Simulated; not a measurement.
# K2PtCl4, vacancy hop by nudged elastic band

The command:

```bash
dft run input.yaml --threads 4 --pin off --max-ram 8192MiB --backend cpu --events-out ev --progress --plain --runs-dir out
```

The input file (plane waves):

```yaml
crystal:
  lattice:
    - [7.18466123, 0.0, 0.0]
    - [0.0, 7.18466123, 0.0]
    - [0.0, 0.0, 8.4502707]
  atoms:
    - { symbol: Pt, position: [0.50234728, 0.50285458, 0.24908871] }
    - { symbol: Cl, position: [0.73521203, 0.26265767, 0.25437968] }
    - { symbol: Cl, position: [0.73826421, 0.7366401, 0.25005266] }
    - { symbol: Cl, position: [0.26462872, 0.26220097, 0.25136837] }
    - { symbol: K, position: [-0.00217652, 0.50146015, -0.00184479] }
    - { symbol: K, position: [0.49889416, -0.00231391, 0.00027992] }
    - { symbol: Pt, position: [0.49670932, 0.49910963, 0.74793496] }
    - { symbol: Cl, position: [0.73594118, 0.26195401, 0.75027741] }
    - { symbol: Cl, position: [0.73732494, 0.74107228, 0.75230952] }
    - { symbol: Cl, position: [0.26927913, 0.73406831, 0.75024189] }
    - { symbol: Cl, position: [0.26126126, 0.26179783, 0.74911299] }
    - { symbol: K, position: [0.00071912, 0.49889046, 0.49822104] }
    - { symbol: K, position: [0.5007078, 0.00312258, 0.49866621] }
kpoints:
  mp_grid: { grid: [2, 2, 2] }
magnetization:
  spin_polarized: false
scf:
  occupations: { method: gaussian, width: 0.1 }
hamiltonian:
  pseudopotentials: { kind: paw }
  xc: pbe
basis:
  ecutwfc: 420
neb:
  images: 3
  relax_end_points: true
  climbing: true
  f_tol: 0.05
  max_iterations: 40
  order_check: false
  final_atoms:
    - { symbol: Pt, position: [0.50234728, 0.50285458, 0.24908871] }
    - { symbol: Cl, position: [0.73521203, 0.26265767, 0.25437968] }
    - { symbol: Cl, position: [0.2603243, 0.73812384, 0.2468981] }
    - { symbol: Cl, position: [0.26462872, 0.26220097, 0.25136837] }
    - { symbol: K, position: [-0.00217652, 0.50146015, -0.00184479] }
    - { symbol: K, position: [0.49889416, -0.00231391, 0.00027992] }
    - { symbol: Pt, position: [0.49670932, 0.49910963, 0.74793496] }
    - { symbol: Cl, position: [0.73594118, 0.26195401, 0.75027741] }
    - { symbol: Cl, position: [0.73732494, 0.74107228, 0.75230952] }
    - { symbol: Cl, position: [0.26927913, 0.73406831, 0.75024189] }
    - { symbol: Cl, position: [0.26126126, 0.26179783, 0.74911299] }
    - { symbol: K, position: [0.00071912, 0.49889046, 0.49822104] }
    - { symbol: K, position: [0.5007078, 0.00312258, 0.49866621] }
```

Origin of the cell: a database entry, scaled a little.

The cell is 1×1×2 cells of K2PtCl4 with one Cl taken out; atom 3 (Cl) hops into the empty site, 3.43 Å away before the end points are relaxed. All atoms were shaken by about 0.02 Å first.

Output (shortened):

```
Warning: neb: disabling space-group detection — the band's intermediate images generally break the endpoint symmetry, so no spatial operation reduces the k-mesh or symmetrises the density, ex […]
Pseudopotentials: kind: paw
Pseudopotential: Pt, paw, valence charge 18, recommended cutoff 420 eV (normal), Pt.paw
Pseudopotential: Cl, paw, valence charge 7, recommended cutoff 420 eV (normal), Cl.paw
Pseudopotential: K, paw, valence charge 9, recommended cutoff 420 eV (normal), K.paw
Functional definition: PBE
  exchange = pbe_x(kappa = kappa, mu = beta*pi^2/3)
  correlation = pbe_c(beta = beta)
parallel-image band execution: 2 concurrent image workers
NEB image 0
Crystal: 13 atoms, lattice volume = 436.198 Å³
Basis set: ecut = 420 eV, 8501 PW (Γ), exchange–correlation on 100×100×120 points (8 copies of the dense FFT grid, shifted against one another)
[… 9 lines left out …]
Initial density: superposition of atomic densities (neutral atoms: chi_scale 0, normalization atom), corrected by the library's trained network
Functional: x = pbe(κ = 0.804, μ = 0.219515), c = pbe(β = 0.066725)
SCF iter   1: F=—  HF=-38769.400879 eV  Δρ=3.06e-3  dr2=9.07e-2  defer=23
SCF iter   2: F=—  HF=-38769.399180 eV  Δρ=5.32e-3  dr2=2.44e-1  defer=58
SCF iter   3: F=—  HF=-38769.384377 eV  Δρ=1.53e-3  dr2=2.57e-2  defer=58
[… 9 lines left out …]
SCF iter  13: F=—  HF=-38769.375463 eV  Δρ=1.14e-5  dr2=1.16e-6  defer=56
SCF iter  14: F=—  HF=-38769.375463 eV  Δρ=4.21e-6  dr2=1.71e-7  defer=56
SCF iter  15: F=-38769.375463 eV  HF=-38769.375463 eV  Δρ=1.77e-6  dr2=2.59e-8
NEB iter   1: max|band force component| = 2.032e1 eV/Å  barrier→ = 3.9236 eV  barrier← = 3.9236 eV  Δτ_max = 0.1993 Å  (81 SCF iters)
NEB iter   2: max|band force component| = 1.462e0 eV/Å  barrier→ = 0.5341 eV  barrier← = 0.5341 eV  Δτ_max = 0.1128 Å  (45 SCF iters)
NEB iter   3: max|band force component| = 8.912e-1 eV/Å  barrier→ = 0.4841 eV  barrier← = 0.4841 eV  Δτ_max = 0.1920 Å  (38 SCF iters)
NEB iter   4: max|band force component| = 2.380e-1 eV/Å  barrier→ = 0.4566 eV  barrier← = 0.4566 eV  CI = image 2  Δτ_max = 0.0965 Å  (36 SCF iters)
NEB iter   5: max|band force component| = 1.663e-1 eV/Å  barrier→ = 0.4522 eV  barrier← = 0.4522 eV  CI = image 2  Δτ_max = 0.0139 Å  (29 SCF iters)
NEB iter   6: max|band force component| = 1.139e-1 eV/Å  barrier→ = 0.4504 eV  barrier← = 0.4504 eV  CI = image 2  Δτ_max = 0.0202 Å  (24 SCF iters)
NEB iter   7: max|band force component| = 2.297e-2 eV/Å  barrier→ = 0.4501 eV  barrier← = 0.4501 eV  CI = image 2  Δτ_max = 0.0000 Å  (23 SCF iters)
--- NEB band (5 images, 7 band iterations, 276 SCF iterations, 106 more in tests of the images' electronic states and relaxations of end points) ---
  forward barrier  = 0.450120 eV
  backward barrier = 0.450125 eV
  lagrangian_above_aufbau_ev (what the smearing adds, to first order; not taken off the barriers): saddle image -0.002378 eV, end points -0.026934 and -0.026968 eV
  climbing image's point = of an order that was not read
  energies are F+E_penalty+E_count in eV, relative to image 0
  image     s (Å)  Δ vs image 0  max|band force component| (eV/Å)
      0    0.0000      0.000000                                 —
      1    0.9879      0.082960                          2.297e-2
  *   2    1.9758      0.450120                          1.791e-2
      3    2.9676      0.083272                          2.293e-2
      4    3.9594     -0.000005                                 —
```

The converged band:

| image | path over all atoms (Å) | ΔF (eV) | Cl x | y | z (Å) |
| --- | --- | --- | --- | --- | --- |
| 0 | 0.00 | 0.000 | 5.21 | 5.26 | 2.11 |
| 1 | 0.99 | 0.083 | 4.48 | 5.26 | 2.11 |
| 2 | 1.98 | 0.450 | 3.60 | 5.47 | 2.11 |
| 3 | 2.97 | 0.083 | 2.71 | 5.26 | 2.11 |
| 4 | 3.96 | 0.000 | 1.98 | 5.26 | 2.11 |

Relaxed start, forces in eV/Å:

```xyz
13
Lattice="7.185 0.000 0.000 0.000 7.185 0.000 0.000 0.000 8.450" Properties=species:S:1:pos:R:3:forces:R:3 pbc="T T T" image=0
Pt    3.701    3.486    2.113   -0.003    0.002    0.000
Cl    5.442    1.743    2.113   -0.001    0.000    0.000
Cl    5.210    5.255    2.113   -0.002   -0.003    0.000
Cl    1.931    1.978    2.112    0.003    0.002    0.001
K    -0.104    3.501    0.003    0.001    0.000   -0.001
K     3.684    0.105    0.003    0.000   -0.001   -0.001
Pt    3.554    3.632    6.338    0.002   -0.001    0.000
Cl    5.202    1.983    6.338   -0.001    0.001    0.000
Cl    5.207    5.271    6.338    0.000   -0.001    0.000
Cl    1.911    5.275    6.338   -0.001    0.000    0.000
Cl    1.915    1.979    6.338    0.000    0.000    0.000
K    -0.104    3.501    4.222    0.001    0.000    0.001
K     3.684    0.105    4.222    0.000   -0.001    0.001
```

Highest image (2), forces in eV/Å:

```xyz
13
Lattice="7.185 0.000 0.000 0.000 7.185 0.000 0.000 0.000 8.450" Properties=species:S:1:pos:R:3:forces:R:3 pbc="T T T" image=2
Pt    3.597    3.210    2.112    0.001   -0.014    0.000
Cl    5.400    1.613    2.112   -0.007    0.008    0.000
Cl    3.598    5.475    2.112    0.000    0.003    0.000
Cl    1.789    1.618    2.112    0.006    0.008    0.000
K    -0.002    3.402    0.036    0.000    0.001    0.000
K     3.592    0.260   -0.128    0.000    0.002   -0.001
Pt    3.591    3.725    6.337    0.000   -0.018    0.000
Cl    5.254    2.086    6.337   -0.008   -0.001    0.000
Cl    5.254    5.342    6.337    0.005    0.004    0.000
Cl    1.929    5.343    6.337   -0.005    0.004    0.000
Cl    1.928    2.086    6.337    0.008   -0.001    0.000
K    -0.002    3.402    4.187    0.000    0.001    0.000
K     3.592    0.260    4.351    0.000    0.002    0.001
```

Relaxed end, forces in eV/Å:

```xyz
13
Lattice="7.185 0.000 0.000 0.000 7.185 0.000 0.000 0.000 8.450" Properties=species:S:1:pos:R:3:forces:R:3 pbc="T T T" image=4
Pt    3.487    3.487    2.111    0.001    0.001    0.000
Cl    5.254    1.977    2.111    0.003    0.000    0.000
Cl    1.977    5.256    2.111    0.000    0.003    0.000
Cl    1.744    1.747    2.110   -0.002   -0.002    0.000
K     0.103    3.503    0.000    0.000   -0.001    0.001
K     3.500    0.106    0.000    0.000    0.000    0.001
Pt    3.630    3.633    6.336   -0.001    0.000    0.000
Cl    5.269    1.980    6.336   -0.001    0.000    0.000
Cl    5.273    5.275    6.336    0.001    0.001    0.000
Cl    1.977    5.271    6.336    0.000   -0.001    0.000
Cl    1.981    1.984    6.336    0.001    0.001    0.000
K     0.103    3.502    4.221    0.000    0.000   -0.001
K     3.500    0.106    4.221    0.000   -0.001   -0.001
```

Barrier of this path: 0.45 eV forwards, 0.45 eV backwards, after 7 band iterations.

Caveats: no moments, though an odd count or open d shells may carry them; no spin-orbit coupling, though heavy elements are present; the k mesh is coarse if the cell is a metal; a small cell with a neutral vacancy and no spin, whose shape can make like sites unlike; the cell is held at a rescaled volume, and strain moves barriers; the hop was drawn among near neighbours and need not be the easiest path; few images and a loose tolerance, and neither the top nor the ends were tested for their order.

Time: 2 min on 4 threads of Intel(R) Xeon(R) Platinum 8375C CPU @ 2.90GHz (Ice Lake), on a shared host, peak memory 1.6 GiB, from the program's own first density.
